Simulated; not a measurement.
KNbO₃ (tetragonal-perovskite type, space group P4mm)

```xyz
10
Lattice="7.9854 0.0000 0.0000 0.0000 3.9927 0.0000 0.0000 0.0000 4.2227" Properties=species:S:1:pos:R:3 pbc="T T T"
Nb     1.9963     1.9963     1.9366
Nb     5.9890     1.9963     1.9366
K      0.0000     0.0000     3.9734
K      3.9927     0.0000     3.9734
O      1.9963     1.9963     3.7703
O      5.9890     1.9963     3.7703
O      1.9963     0.0000     1.7178
O      5.9890     0.0000     1.7178
O      0.0000     1.9963     1.7178
O      3.9927     1.9963     1.7178
```

The atoms are displaced by Q × the pattern below (from a DFPT mode at X = (0.5, 0.0, 0.0), largest move 1; Q in Å), at fixed cell. (q is in reciprocal vectors of the primitive cell; the cell shown is doubled to hold the pattern.)

| atom | x | y | z |
|---|---|---|---|
| Nb1 | -0.070 | 0.000 | 0.000 |
| Nb2 | 0.070 | 0.000 | 0.000 |
| K3 | 0.000 | 0.000 | -0.020 |
| K4 | 0.000 | 0.000 | 0.020 |
| O5 | -0.603 | 0.000 | 0.000 |
| O6 | 0.603 | 0.000 | 0.000 |
| O7 | 0.214 | 0.000 | 0.000 |
| O8 | -0.214 | 0.000 | 0.000 |
| O9 | 0.000 | 0.000 | 1.000 |
| O10 | 0.000 | 0.000 | -1.000 |

These are PBE (plane waves to 420 eV, PAW, scalar-relativistic) values and carry that method's errors. k mesh 4×8×8 (Γ-centred), Fermi-Dirac smearing 0.05 eV. The energy includes the smearing's −TS. Stress and pressure are positive under compression. KNbO3 is run without spin polarisation. KNbO3 was relaxed with its symmetry unable to fall. This is a high-temperature form of KNbO3. The zero of ΔE is the undisplaced structure.

```json
[
 {"Q (Å)": "-0.100", "ΔE (meV/cell)": "89.1", "P (GPa)": "-0.04"},
 {"Q (Å)": "-0.083", "ΔE (meV/cell)": "(withheld)", "P (GPa)": "-0.03"},
 {"Q (Å)": "-0.067", "ΔE (meV/cell)": "(withheld)", "P (GPa)": "-0.02"},
 {"Q (Å)": "-0.050", "ΔE (meV/cell)": "22.2", "P (GPa)": "-0.01"},
 {"Q (Å)": "-0.033", "ΔE (meV/cell)": "9.9", "P (GPa)": "0.00"},
 {"Q (Å)": "-0.017", "ΔE (meV/cell)": "2.5", "P (GPa)": "0.00"},
 {"Q (Å)": "0.000", "ΔE (meV/cell)": "0.0", "P (GPa)": "0.00"},
 {"Q (Å)": "0.017", "ΔE (meV/cell)": "2.5", "P (GPa)": "0.00"},
 {"Q (Å)": "0.033", "ΔE (meV/cell)": "9.9", "P (GPa)": "0.00"},
 {"Q (Å)": "0.050", "ΔE (meV/cell)": "22.2", "P (GPa)": "-0.01"},
 {"Q (Å)": "0.067", "ΔE (meV/cell)": "(withheld)", "P (GPa)": "-0.02"},
 {"Q (Å)": "0.083", "ΔE (meV/cell)": "(withheld)", "P (GPa)": "-0.03"},
 {"Q (Å)": "0.100", "ΔE (meV/cell)": "89.1", "P (GPa)": "-0.04"}
]
```

Some entries are withheld; supply them.


- -0.083, ΔE (meV/cell): 61.8
- -0.067, ΔE (meV/cell): 39.5
- 0.067, ΔE (meV/cell): 39.5
- 0.083, ΔE (meV/cell): 61.8

(For displaced atoms, the force is minus the slope of the energy, and its curvature is a force constant, which sets phonon frequencies.)
